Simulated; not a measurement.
Structure search for LaFe2O

Computed with an electronic-structure code, DFT PBE, scalar-relativistic, plane waves, PAW. All cells share a 420 eV cutoff and Γ-centred k meshes spaced at most about 0.3 Å⁻¹ (about 0.25 or finer for metals, 2π included). Spin is collinear.

Energies over the elements count from the elements' standard structures at the same level (O₂ as a molecule), with no fitted energy shifts.

Temperature and zero-point effects are left out. Only the structures computed here compete, so a lower one can exist. No Hubbard U is applied to the 3d shell of Fe. The magnetic state reached may not be the lowest.

Invented guesses were relaxed alike, and ends that match in structure, energy and magnetic state were merged. ΔE counts from the first row. Coordination counts Fe or La atoms around O (for each partner element, those within 1.25 times its shortest distance or 1.15 times the sum of covalent radii, where it is the nearest in units of that sum or under 1.3; a plus sign parts groups by distance over the sum of covalent radii; the shortest distance is added where it exceeds 1.18 times the sum of covalent radii). The ends were matched against large subsets of the Crystallography Open Database and the Materials Project, so a missing match doesn't prove that a structure is unreported.

| # | reached from | type and space group | atoms | Å³/atom | coordination | ΔE (meV/atom) | gap on mesh (eV) | moments | in databases |
| --- | --- | --- | --- | --- | --- | --- | --- | --- | --- |
| 1 | Na2LiN type (P6/mmm) | P6/mmm (No. 191) | 4 | 15.8 | O 2+6 | 0 | 0.00 | parallel, 1.2 μB | no match |
| 2 | ZrAlAu2 type (P4/mmm) | P4/mmm (No. 123) | 4 | 15.5 | O 8 from 2.4 Å | 610 | 0.00 | parallel, 3.0 μB | no match |
| 3 | random cell | P6/mmm (No. 191) | 4 | 25.8 | O 2 | 855 | 0.00 | parallel, 3.3 μB | no match |

The lowest: Space group P6/mmm (No. 191), hexagonal, a = 3.895 Å, c = 4.817 Å. Around La lie 2 O at 2.41 Å, 12 Fe at 3.29 Å and 6 La at 3.89 Å; Fe is surrounded by 3 Fe at 2.25 Å, 3 O at 2.25 Å and 6 La at 3.29 Å; around O lie 6 Fe at 2.25 Å and 2 La at 2.41 Å. Its energy over the elements is −0.45 eV/atom. Whether it is stable depends on the other phases of the system, which aren't compared here. An observed structure of this formula, if there is one, may be missing.

```cif
data_structure
_symmetry_space_group_name_H-M 'P6/mmm'
_symmetry_Int_Tables_number 191
_cell_length_a 3.8948
_cell_length_b 3.8948
_cell_length_c 4.8166
_cell_angle_alpha 90.000
_cell_angle_beta 90.000
_cell_angle_gamma 120.000
_cell_volume 63.28
loop_
_atom_site_label
_atom_site_type_symbol
_atom_site_symmetry_multiplicity
_atom_site_Wyckoff_symbol
_atom_site_fract_x
_atom_site_fract_y
_atom_site_fract_z
_atom_site_occupancy
La1 La 1 b 0.00000 0.00000 0.50000 1
Fe1 Fe 2 c 0.33333 0.66667 0.00000 1
O1 O 1 a 0.00000 0.00000 0.00000 1
```

The second: Space group P4/mmm (No. 123), tetragonal, a = 2.851 Å, c = 7.612 Å. Around La lie 4 La at 2.85 Å, 8 Fe at 3.29 Å, 2 O at 3.81 Å and 4 La at 4.03 Å; around Fe lie 4 O at 2.35 Å, 1 Fe at 2.42 Å, 4 Fe at 2.85 Å and 4 La at 3.29 Å; O has 8 Fe at 2.35 Å and 4 O at 2.85 Å. Counting Fe or La atoms around O, the first has O 2+6 and the second has O 8 from 2.4 Å. Cells relaxed within their symmetry can be saddle points. Some candidate types were left out of the draw beforehand, so a known form may be missing.
